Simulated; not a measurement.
Input file for the program:

Input:
```yaml
crystal:
  lattice:
    - [3.6415061548, 0.0, 0.0]
    - [-1.8207530774, 3.1536368381, 0.0]
    - [0.0, 0.0, 5.8181684398]
  atoms:
    - { symbol: Na, position: [0.3333333333, 0.6666666667, 0.25] }
    - { symbol: Na, position: [0.6666666667, 0.3333333333, 0.75] }
kpoints:
  mp_grid: { grid: [13, 13, 7] }
basis: { xc_grid: 2 }
hamiltonian:
  xc: lda
  pseudopotentials: { kind: paw }
scf:
  occupations: { method: gaussian, width: 0.1 }
relax:
  f_tol: 0.01
  max_steps: 60
  cell: { stress_tol: 0.008 }
output: { eigenvalues: true }
```

Output (shortened):

```
Pseudopotential: Na, paw, valence charge 9
Functional definition: SPW92
Crystal: 2 atoms, lattice volume = 66.816 Å³
Basis set: ecut = 420 eV, 1291 PW (Γ), exchange–correlation on 50×50×80 points (8 copies of the dense FFT grid, shifted against one another)
Bands: 13, of which v1, the nominal top of the filled ones, is band 9 counted from 1 (8 counted from 0)
Symmetry: 24 space group operations
Space group: P63/mmc (ITA 194), of the structure as read, at distance tolerance 4.1e-5 Å
k-points: 84 of 1183
SCF iter   1: F=—  HF=-2933.223416 eV  |F-HF|=—  |Δ(HF+E_count)|=         —  Δρ=5.57e-3  dr2=8.64e-3  ethr=1.77e-3  ⟨swp⟩=4.3  Hψ=5611  notcnv=0
preconditioner: auto → Kerker (q_TF=auto, 2.193 Å⁻¹)
SCF iter   2: F=—  HF=-2933.216047 eV  |F-HF|=—  |Δ(HF+E_count)|=   7.37e-3  Δρ=1.59e-3  dr2=9.09e-4  ethr=4.80e-5  ⟨swp⟩=2.0  Hψ=2440  notcnv=0
SCF iter   3: F=—  HF=-2933.215772 eV  |F-HF|=—  |Δ(HF+E_count)|=   2.75e-4  Δρ=3.05e-4  dr2=8.08e-5  ethr=5.05e-6  ⟨swp⟩=2.3  Hψ=1894  notcnv=0  defer=1
SCF iter   4: F=—  HF=-2933.215810 eV  |F-HF|=—  |Δ(HF+E_count)|=   3.76e-5  Δρ=9.47e-5  dr2=7.66e-6  ethr=4.49e-7  ⟨swp⟩=1.8  Hψ=1164  notcnv=0  defer=1
SCF iter   5: F=—  HF=-2933.215811 eV  |F-HF|=—  |Δ(HF+E_count)|=   1.81e-6  Δρ=8.22e-5  dr2=2.14e-6  ethr=4.26e-8  ⟨swp⟩=2.0  Hψ=1751  notcnv=0  defer=1
SCF iter   6: F=-2933.215810 eV  HF=-2933.215810 eV  |F-HF|=7.88e-8  |Δ(HF+E_count)|=   1.73e-6  Δρ=1.27e-5  dr2=6.82e-8  ethr=5.56e-10  ⟨swp⟩=3.3  Hψ=4205  notcnv=0
SCF 1 converged in 6 iterations: F = -2933.215810 eV  dr2 = 6.82e-8
relax step   1: F+E_penalty+E_count = -2933.21580956 eV  Δ(F+E_penalty+E_count) = +0.000e0 eV  max|allowed force component| = 1.807e-19 eV/Å  Δτ_max = 0.0000 Å  P = -0.003 GPa  Ω = 66.816 Å³  (6 SCF iters, dr2 threshold 1.00e-7 eV, accepted)
Crystal: 2 atoms, lattice volume = 66.811 Å³
Basis set: ecut = 420 eV, 1315 PW (Γ), exchange–correlation on 50×50×80 points (8 copies of the dense FFT grid, shifted against one another)
iter 1 solved again at ethr=2.72e-8 eV; its pass at ethr=3.10e-3 eV (dr2=4.89e-6 eV) is discarded
SCF iter   1: F=—  HF=-2933.216230 eV  |F-HF|=—  |Δ(HF+E_count)|=         —  Δρ=2.11e-5  dr2=2.59e-7  ethr=2.72e-8  ⟨swp⟩=3.0  Hψ=8226  notcnv=0
preconditioner: auto → Kerker (q_TF=auto, 2.193 Å⁻¹)
SCF iter   2: F=-2933.216230 eV  HF=-2933.216230 eV  |F-HF|=2.19e-8  |Δ(HF+E_count)|=   1.59e-8  Δρ=1.16e-5  dr2=1.20e-7  ethr=7.75e-10  ⟨swp⟩=3.6  Hψ=5299  notcnv=0
SCF 2 converged in 2 iterations: F = -2933.216230 eV  dr2 = 1.20e-7
relax step   2: F+E_penalty+E_count = -2933.21623040 eV  Δ(F+E_penalty+E_count) = -4.208e-4 eV  max|allowed force component| = 3.072e-19 eV/Å  Δτ_max = 0.0000 Å  P = -0.004 GPa  Ω = 66.811 Å³  energy of the carried Pulay correction = -9.819e-9 eV  (2 SCF …
Crystal: 2 atoms, lattice volume = 66.664 Å³
Basis set: ecut = 420 eV, 1287 PW (Γ), exchange–correlation on 50×50×80 points (8 copies of the dense FFT grid, shifted against one another)
iter 1 solved again at ethr=1.04e-7 eV; its pass at ethr=3.10e-3 eV (dr2=1.87e-5 eV) is discarded
SCF iter   1: F=—  HF=-2933.217808 eV  |F-HF|=—  |Δ(HF+E_count)|=         —  Δρ=1.57e-4  dr2=1.57e-5  ethr=1.04e-7  ⟨swp⟩=2.9  Hψ=9041  notcnv=0
preconditioner: auto → Kerker (q_TF=auto, 2.193 Å⁻¹)
SCF iter   2: F=—  HF=-2933.217809 eV  |F-HF|=—  |Δ(HF+E_count)|=   1.38e-6  Δρ=1.00e-4  dr2=8.70e-6  ethr=8.75e-8  ⟨swp⟩=1.0  Hψ=1092  notcnv=0
SCF iter   3: F=—  HF=-2933.217811 eV  |F-HF|=—  |Δ(HF+E_count)|=   1.51e-6  Δρ=2.56e-5  dr2=7.86e-7  ethr=4.84e-8  ⟨swp⟩=1.0  Hψ=1092  notcnv=0
SCF iter   4: F=-2933.217811 eV  HF=-2933.217811 eV  |F-HF|=4.36e-9  |Δ(HF+E_count)|=   1.29e-7  Δρ=7.97e-6  dr2=1.57e-8  ethr=6.28e-10  ⟨swp⟩=3.0  Hψ=4138  notcnv=0
SCF 3 converged in 4 iterations: F = -2933.217811 eV  dr2 = 1.57e-8
relax step   3: F+E_penalty+E_count = -2933.21781098 eV  Δ(F+E_penalty+E_count) = -1.581e-3 eV  max|allowed force component| = 0.0 eV/Å  Δτ_max = 0.0000 Å  P = +0.010 GPa  Ω = 66.664 Å³  energy of the carried Pulay correction = +4.942e-7 eV  (4 SCF iters, dr2 …
Crystal: 2 atoms, lattice volume = 66.722 Å³
iter 1 solved again at ethr=7.60e-8 eV; its pass at ethr=3.10e-3 eV (dr2=1.37e-5 eV) is discarded
SCF iter   1: F=—  HF=-2933.217924 eV  |F-HF|=—  |Δ(HF+E_count)|=         —  Δρ=3.09e-5  dr2=3.47e-7  ethr=7.60e-8  ⟨swp⟩=3.1  Hψ=8244  notcnv=0
preconditioner: auto → Kerker (q_TF=auto, 2.193 Å⁻¹)
SCF iter   2: F=—  HF=-2933.217922 eV  |F-HF|=—  |Δ(HF+E_count)|=   1.96e-6  Δρ=1.70e-5  dr2=1.51e-7  ethr=1.93e-9  ⟨swp⟩=1.7  Hψ=1432  notcnv=0
SCF iter   3: F=—  HF=-2933.217922 eV  |F-HF|=—  |Δ(HF+E_count)|=   2.14e-8  Δρ=4.40e-6  dr2=2.30e-8  ethr=8.39e-10  ⟨swp⟩=1.0  Hψ=1092  notcnv=0
SCF iter   4: F=-2933.217922 eV  HF=-2933.217922 eV  |F-HF|=4.38e-10  |Δ(HF+E_count)|=   1.63e-9  Δρ=1.95e-6  dr2=1.68e-9  ethr=5.96e-11  ⟨swp⟩=4.0  Hψ=3337  notcnv=0
SCF 4 converged in 4 iterations: F = -2933.217922 eV  dr2 = 1.68e-9
relax step   4: F+E_penalty+E_count = -2933.21792201 eV  Δ(F+E_penalty+E_count) = -1.110e-4 eV  max|allowed force component| = 0.0 eV/Å  Δτ_max = 0.0000 Å  P = +0.002 GPa  Ω = 66.722 Å³  energy of the carried Pulay correction = +2.123e-7 eV  (4 SCF iters, dr2 …
Crystal: 2 atoms, lattice volume = 66.722 Å³
iter 1 solved again at ethr=7.23e-8 eV; its pass at ethr=3.10e-3 eV (dr2=1.30e-5 eV) is discarded
SCF iter   1: F=—  HF=-2933.217854 eV  |F-HF|=—  |Δ(HF+E_count)|=         —  Δρ=2.27e-4  dr2=7.25e-7  ethr=7.23e-8  ⟨swp⟩=3.0  Hψ=8246  notcnv=0
preconditioner: auto → Kerker (q_TF=auto, 2.193 Å⁻¹)
SCF iter   2: F=—  HF=-2933.217905 eV  |F-HF|=—  |Δ(HF+E_count)|=   5.15e-5  Δρ=1.15e-4  dr2=1.86e-7  ethr=4.03e-9  ⟨swp⟩=1.0  Hψ=1092  notcnv=0
SCF iter   3: F=—  HF=-2933.217923 eV  |F-HF|=—  |Δ(HF+E_count)|=   1.78e-5  Δρ=9.09e-7  dr2=3.38e-10  ethr=1.03e-9  ⟨swp⟩=1.0  Hψ=1092  notcnv=0
SCF iter   4: F=—  HF=-2933.217923 eV  |F-HF|=—  |Δ(HF+E_count)|=  1.32e-11  Δρ=3.44e-7  dr2=1.17e-10  ethr=1.88e-12  ⟨swp⟩=2.6  Hψ=1826  notcnv=0
SCF iter   5: F=—  HF=-2933.217923 eV  |F-HF|=—  |Δ(HF+E_count)|=  1.09e-11  Δρ=1.55e-7  dr2=3.09e-11  ethr=6.49e-13 (applied; sched 1.00e-12)  ⟨swp⟩=1.0  Hψ=1098  notcnv=0
SCF iter   6: F=-2933.217923 eV  HF=-2933.217923 eV  |F-HF|=1.36e-12  |Δ(HF+E_count)|=  9.55e-12  Δρ=1.17e-8  dr2=5.62e-14  ethr=1.00e-12  ⟨swp⟩=3.7  Hψ=4128  notcnv=0
SCF 5 converged in 6 iterations: F = -2933.217923 eV  dr2 = 5.62e-14
relax step   5: F+E_penalty+E_count = -2933.21792300 eV  Δ(F+E_penalty+E_count) = -9.873e-7 eV  max|allowed force component| = 0.0 eV/Å  Δτ_max = 0.0000 Å  P = +0.002 GPa  Ω = 66.722 Å³  stress off target by 6.06e-3 GPa  SCF on the basis re-selected at this …
basis re-selected at this cell: Δ(F+E_penalty+E_count) = -9.873e-7 eV, ΔP = +0.001 GPa vs the last step
the relaxation is at rest under the 24 symmetry operations that the run kept from its start: a minimum is not shown …
SCF converged after 6 iterations
Free energy (F): -2933.217923 eV
Harris-Foulkes:  -2933.217923 eV  (|F-HF|=1.36e-12)
Internal energy: -2933.214469 eV  (E = F + TS)
E sigma→0 (E₀):  -2933.216196 eV
Entropy (-TS):   -0.003454 eV (-1.727 meV/atom)
Fermi energy:    2.026851 eV
--- Per-component energies (eV) ---
  E_band       = -474.650623
  E_kinetic    = 240.496233
  E_local      = -2823.156861  (includes V_loc(G=0)·N_el)
  E_nonlocal   = 233.341740
  E_hartree    = 1026.495057
  E_xc         = -74.928326
  E_vxc        = -97.494360  (∫ρ·V_xc dr)
  E_paw        = -489.340956  (= ΣΔE_a)
  E_vpaw       = -80.827442  (= ΣTr[D̂ρ^β])
  E_aug_tail   = -0.000037  (compensation charges beyond the density's cutoff)
  E_ewald      = -1046.403099
  E_core_change = 0.281780  (= ΣΔE_core)
  E_smearing   = -0.003454  (= −TS)
  E_closure    = 0.000000  (closes the sum)
  Σ components = -2933.217923   (vs F -2933.217923, Δ=0.00e0)
  [band-id]    e_kinetic+e_local+e_nonlocal+2·e_hartree+e_vxc+e_vpaw+e_augmentation_tail = -474.650613   (vs E_band -474.650623, Δ=1.04e-5)
--- Forces (eV/Å), atoms counted from 1 ---
  atom   1  Na     0.00000000     0.00000000     0.00000000
  atom   2  Na     0.00000000     0.00000000     0.00000000
  max |Σ_I F_I| component: 0.0 eV/Å
--- Stress (GPa, compression-positive) ---
        0.000706       0.000000       0.000000
        0.000000       0.000706       0.000000
        0.000000       0.000000       0.006059
  P = ⅓ Tr σ = 0.0025 GPa (0.025 kbar)
--- Band table (eV; the first three rows and the last of 84) ---
  k-point 0: bands = ["-50.3682", "-50.3651", "-22.9029", "-22.8603", "-22.8603", "-22.8538", "-22.8538", "-22.8531", "-1.4763", "2.5466", "2.9538", "12.7168", "12.7168"]
  k-point 1: bands = ["-50.3680", "-50.3653", "-22.9004", "-22.8599", "-22.8599", "-22.8556", "-22.8541", "-22.8541", "-1.3869", "1.6403", "4.0084", "12.0903", "12.7794"]
  k-point 2: bands = ["-50.3676", "-50.3657", "-22.8936", "-22.8626", "-22.8590", "-22.8590", "-22.8550", "-22.8550", "-1.1196", "0.7106", "5.3836", "10.3176", "12.9564"]
  k-point 83: bands = ["-50.3641", "-50.3640", "-22.8950", "-22.8949", "-22.8858", "-22.8830", "-22.8639", "-22.8630", "3.5854", "4.0537", "4.5767", "4.8328", "5.6307"]
--- Relaxed structure (4 steps of the walk, 4 accepted, 1 SCFs on fresh bases) ---
  F+E_penalty+E_count = -2933.21792300 eV   max|allowed force component| = 0.0 eV/Å   (the final SCF, on the basis selected at the relaxed cell)
  cell:  # Å, volume = 66.7225 Å³
    - [3.5941422627735817, 0.0, -8.146201624557572e-19]
    - [-1.7970711313867909, 3.1126185043772074, 4.0731008122788423e-19]
    - [-1.301548622504191e-18, 0.0, 5.96418332041827]
  atoms:
    - { symbol: Na, position: [0.33333333333333337, 0.6666666666666667, 0.25] }
    - { symbol: Na, position: [0.6666666666666666, 0.33333333333333337, 0.7500000000000001] }
```

Cost: very roughly 20 core-seconds on shared cores.

Space group P6_3/mmc (hcp (Mg type)). The workflow started from a Materials Project entry (that database holds measured and hypothetical structures alike); the Crystallography Open Database files this formula in space group No. 194, but the cells were not matched. It is not the phase usual at ambient conditions (space group No. 229). The cell was relaxed with LDA under the symmetry of its start; whether a distortion lowers the energy is not shown. The energy depends only weakly on c/a here, so the relaxed c/a may owe much to the 13×13×7 k-mesh and the 0.1 eV smearing, whose convergence was not tested.

Potentials: the later of the program's two PAW sets.

The program is a plane-wave DFT code.
